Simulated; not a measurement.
Ti₂N (anti-rutile), relaxed with r²SCAN (plane waves, PAW): a = b = 4.935 Å, c = 3.023 Å, α = β = γ = 90.00°.

```
Quantity        Result
--------------  ------
ΔH_f (eV/atom)   -1.45
```

Task: The same phase is relaxed and computed with PBEsol in the same code. What are the cell and these values now?

Result: a = 4.902 Å, b = 4.902 Å, c = 3.003 Å, α = 90.00°, β = 90.00°, γ = 90.00°.

ΔH_f (eV/atom): -1.46

Standing as an ambient phase not checked: Ti2N, anti-rutile. All cells were relaxed under the symmetry of their starts (and spin orders); stability against distortions was not tested throughout. Rows with no word on spin ran without spin polarisation.

Potentials: the later of the program's two PAW sets.

The program is a plane-wave DFT code.

Formation energies count from the lowest solids of the elements computed at the same level, not from gases.
